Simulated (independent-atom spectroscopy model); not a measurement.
# X-ray reflectivity of SrTiO₃ / GaAs

Model calculation of the specular X-ray reflectivity by Parratt recursion with Névot-Croce roughness and Henke factors; no beam divergence or background; θ is the grazing angle of incidence, not 2θ. Photon energy 10000 eV; layers from the top.

| layer | density (g/cm³) | thickness (nm) | roughness of its top (nm) |
| --- | --- | --- | --- |
| SrTiO₃ | 5.1 | 3.6 | 0.38 |
| GaAs | 5.32 | substrate | 0.45 |

```tsv
θ (°)	log₁₀ R
0.1	-0.01
0.15	-0.02
0.2	-0.03
0.25	-0.39
0.3	-1.12
0.35	-1.51
0.4	-1.81
0.45	-2.05
0.5	-2.26
0.55	-2.46
0.6	-2.64
0.65	-2.81
0.7	-2.97
0.75	-3.13
0.8	-3.28
0.85	-3.43
0.9	-3.56
0.95	-3.69
1	-3.81
1.05	-3.92
1.1	-4.02
1.15	-4.11
1.2	-4.20
1.25	-4.28
1.3	-4.36
1.35	-4.44
1.4	-4.52
1.45	-4.60
1.5	-4.68
1.55	-4.77
1.6	-4.86
1.65	-4.96
1.7	-5.05
1.75	-5.15
1.8	-5.25
1.85	-5.34
1.9	-5.44
1.95	-5.53
2	-5.61
2.05	-5.69
2.1	-5.77
2.15	-5.85
2.2	-5.92
2.25	-5.99
2.3	-6.06
2.35	-6.14
2.4	-6.21
2.45	-6.29
2.5	-6.37
2.55	-6.46
```

The reflectivity stays below one half from 0.25° on. Away from its ends the grid shows no minima deeper than 0.02 in log₁₀ R, and log₁₀ R is -6.5 at 2.55°.
